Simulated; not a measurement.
Energy ranking of NbSe2I structures

Method: DFT PBE, scalar-relativistic, plane waves, PAW. Settings: cutoff 420 eV, Γ-centred meshes spaced at most about 0.3 Å⁻¹, and about 0.25 Å⁻¹ or finer for metals (2π included), Gaussian smearing. No spin polarisation.

The zero of energy is the elements' standard structures at the same level; no fitted shifts are applied.

All energies are static (0 K, no zero-point motion). Larger cells and other orderings weren't all tried, so the list isn't exhaustive. For metals, differences of a few meV/atom aren't resolved. Weakly bound directions are ill-defined at this level, which has no dispersion term (Cmcm, P-3m1, P3m1, Amm2), and this can change margins and order among such cells. These runs have no spin–orbit coupling, which can matter for I. Kohn–Sham gaps at this level usually fall short of measured ones. The missing spin–orbit coupling can work the other way here. The zero gap of P-3m1, P3m1 may come from the functional, which often closes small gaps. The reference forms of I and Se are held partly by dispersion forces, which this level lacks.

Invented guesses were relaxed alike, and ends that match in structure were merged. ΔE counts from the first row. Coordination counts I or Se atoms around Nb (for each partner element, those within 1.25 times its shortest distance or 1.15 times the sum of covalent radii, where it is the nearest in units of that sum or under 1.3).

```
#         reached from  type and space group  atoms  Å³/atom  coordination  ΔE (meV/atom)  gap on mesh (eV)
1  CaGa2Ni type (Cmcm)         Cmcm (No. 63)      8     28.1          Nb 8              0              0.11
2   LiVS2 type (P-3m1)       P-3m1 (No. 164)      4     28.9          Nb 6             80              0.00
3  ErAgTe2 type (P3m1)        P3m1 (No. 156)      4     29.7          Nb 6             81              0.00
4          random cell         Amm2 (No. 38)      4     48.4          Nb 6            154              0.33
```

The lowest: Space group Cmcm (No. 63), orthorhombic, a = 3.626 Å, b = 15.210 Å, c = 8.157 Å. Around Nb lie 6 Se at 2.66–2.79 Å and 2 I at 2.92 Å; around Se lie 3 Nb at 2.66–2.79 Å, 1 Se at 2.89 Å and 2 Se at 3.11 Å; I has 2 Nb at 2.92 Å. Its energy over the elements is −0.642 eV/atom. It lies below the elements, which doesn't yet make it stable against other compounds or structures. An observed structure of this formula, if there is one, may be missing.

Space group Cmcm (No. 63). a = 3.626 Å, b = 15.210 Å, c = 8.157 Å, α = 90.00°, β = 90.00°, γ = 90.00°
```
atom  site  symmetry       x       y       z
  Nb    4c       m2m  0.0000  0.2372  0.7500
  Se    8f       m..  0.0000  0.1767  0.0728
   I    4c       m2m  0.0000  0.4136  0.2500
```

The second: Space group P-3m1 (No. 164), trigonal, a = 3.473 Å, c = 11.055 Å. Around Nb lie 6 Se at 2.61 Å; Se is surrounded by 3 Nb at 2.61 Å, 6 Se at 3.47 Å, 3 Se at 3.90 Å, 3 I at 4.34 Å and 3 Nb at 4.35 Å; around I lie 6 I at 3.47 Å and 6 Se at 4.34 Å. Counting I or Se atoms around Nb, the first has Nb 8 and the second has Nb 6. Cells relaxed within their symmetry can be saddle points.

```cif
data_structure
_symmetry_space_group_name_H-M 'P-3m1'
_symmetry_Int_Tables_number 164
_cell_length_a 3.4732
_cell_length_b 3.4732
_cell_length_c 11.0550
_cell_angle_alpha 90.000
_cell_angle_beta 90.000
_cell_angle_gamma 120.000
_cell_volume 115.49
loop_
_atom_site_label
_atom_site_type_symbol
_atom_site_symmetry_multiplicity
_atom_site_Wyckoff_symbol
_atom_site_fract_x
_atom_site_fract_y
_atom_site_fract_z
_atom_site_occupancy
Nb1 Nb 1 a 0.00000 0.00000 0.00000 1
Se1 Se 2 d 0.33333 0.66667 0.15146 1
I1 I 1 b 0.00000 0.00000 0.50000 1
```

Some candidate types were left out of the draw beforehand, so a known form may be missing.
